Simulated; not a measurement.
A relaxed structure of Ru. Level of theory: PBE (plane waves to 420 eV, PAW, scalar-relativistic).

```
CELL_PARAMETERS angstrom
      2.72202     0.00000     0.00000
     -1.36101     2.35734     0.00000
      0.00000     0.00000     4.29076
ATOMIC_POSITIONS crystal
  Ru 0.66667 0.33333 0.75000
  Ru 0.33333 0.66667 0.25000
```

Q: Determine the symmetry and give the standard cell with its independent sites.

A: Space group P6₃/mmc (No. 194); a = b = 2.722 Å, c = 4.291 Å, α = β = 90.00°, γ = 120.00°

| atom | site | symmetry | x | y | z |
|---|---|---|---|---|---|
| Ru | 2c | -6m2 | 0.3333 | 0.6667 | 0.2500 |

This is the hcp (Mg type).

Q: Give the shortest distances between elements (the closest pairs, up to four, under 3.6 Å).

A: Ru–Ru 2.66 Å.

```yaml
volume_per_atom: 13.77 Å³
band_gap: no gap (metallic)
Density of states at the Fermi level: about 0.84 states/eV/atom (0.05 eV Fermi–Dirac broadening, 20×20×11 k-mesh)
```

No spin polarisation in the result.

The run could not lose the symmetry of its start.

It was reached from a disturbed copy of a Cmc2₁ (No. 36) cell, against which it lies -0.41 eV/atom.
